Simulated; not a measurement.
This cell of LaF3 (space group P6_3/mmc) is off equilibrium:

```yaml
crystal:
  lattice:
    - [8.15301, 0.00000, 0.00000]
    - [-2.03825, 3.53035, 0.00000]
    - [0.00000, 0.00000, 7.20695]
  atoms:
    - { symbol: La, position: [0.33333, 0.33333, 0.23811] }
    - { symbol: La, position: [0.83333, 0.33333, 0.26189] }
    - { symbol: La, position: [0.16667, 0.66667, 0.76189] }
    - { symbol: La, position: [0.66667, 0.66667, 0.73811] }
    - { symbol: F, position: [0.12468, 0.62468, 0.43317] }
    - { symbol: F, position: [0.70865, 0.70865, 0.40483] }
    - { symbol: F, position: [0.37532, 0.37532, 0.56683] }
    - { symbol: F, position: [0.79135, 0.29135, 0.59517] }
    - { symbol: F, position: [0.29135, 0.29135, 0.90483] }
    - { symbol: F, position: [0.87532, 0.37532, 0.93317] }
    - { symbol: F, position: [0.20865, 0.70865, 0.09517] }
    - { symbol: F, position: [0.62468, 0.62468, 0.06683] }
    - { symbol: F, position: [0.00000, 0.00000, 0.68895] }
    - { symbol: F, position: [0.50000, 0.00000, 0.81105] }
    - { symbol: F, position: [0.00000, 0.00000, 0.18895] }
    - { symbol: F, position: [0.50000, 0.00000, 0.31105] }
```

All values below come from LDA (plane waves to 420 eV, PAW, scalar-relativistic). k mesh 9×9×5 (Γ-centred), Fermi-Dirac smearing 0.05 eV. Stress and pressure are positive under compression. LaF3 is run without spin polarisation. LaF3 was relaxed with its symmetry unable to fall. This is one of several known forms of LaF3; the measured ambient cells at hand have space group No. 165.

**Question.** What forces act on the atoms (eV/Å, Cartesian)?

**Answer.** 
```csv
atom,Fx,Fy,Fz
La1,-0.026,-0.015,0.213
La2,-0.026,-0.015,-0.213
La3,0.026,0.015,-0.213
La4,0.026,0.015,0.213
F5,0.241,0.139,-0.112
F6,0.042,0.025,-0.054
F7,-0.241,-0.139,0.112
F8,-0.042,-0.025,0.054
F9,-0.042,-0.025,-0.054
F10,-0.241,-0.139,-0.112
F11,0.042,0.025,0.054
F12,0.241,0.139,0.112
F13,0.028,0.016,0.181
F14,0.028,0.016,-0.181
F15,-0.028,-0.016,0.181
F16,-0.028,-0.016,-0.181
```

**Question.** What is the stress tensor (GPa)?

**Answer.** 
```
   0.19     0.37     0.00
   0.37    -0.23     0.00
   0.00     0.00     0.64
```
The pressure, a third of the trace, is 0.20 GPa.

(A displaced cell: forces are minus the slopes of the energy, force constants its curvatures, and phonons follow from these.)
